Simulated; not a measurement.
Data:

HgO:
```yaml
crystal:
  lattice:
    - [6.58147, 0.00000, 0.00000]
    - [0.00000, 5.38607, 0.00000]
    - [0.00000, 0.00000, 3.47691]
  atoms:
    - { symbol: Hg, position: [0.61448, 0.75000, 0.74976] }
    - { symbol: Hg, position: [0.38552, 0.25000, 0.25024] }
    - { symbol: Hg, position: [0.88552, 0.25000, 0.24976] }
    - { symbol: Hg, position: [0.11448, 0.75000, 0.75024] }
    - { symbol: O, position: [0.86380, 0.75000, 0.08518] }
    - { symbol: O, position: [0.13620, 0.25000, 0.91482] }
    - { symbol: O, position: [0.63620, 0.25000, 0.58518] }
    - { symbol: O, position: [0.36380, 0.75000, 0.41482] }
```

This is the LDA-relaxed structure. Cartesian axes are those of the cell as given.

All from the unnamed program at the LDA level (PAW), unless another level is named. Predict the Hill bulk and shear moduli.

54.3 and 14.1 GPa.

Predict the elastic constants (relaxed ions, GPa).

C11 = 138, C22 = 64.4, C33 = 71.6, C12 = 40.8, C13 = 56.8, C23 = 31.4, C44 = 9.3, C55 = 8.6, C66 = 12.4.

Space group Pnma. The first step of the workflow began from a Materials Project structure, measured or hypothetical; the Crystallography Open Database files this formula in space group No. 62, but the cells were not matched. Whether it is the stable phase at ambient conditions was not checked. The cell was relaxed with LDA under the symmetry of its start; its stability against distortions is not shown here. A crystal of weakly bound chains computed without a dispersion correction: the cell and the soft elastic constants depend strongly on that. Spin–orbit coupling is left out wherever it is not named.

Potentials: the later of the program's two PAW sets.
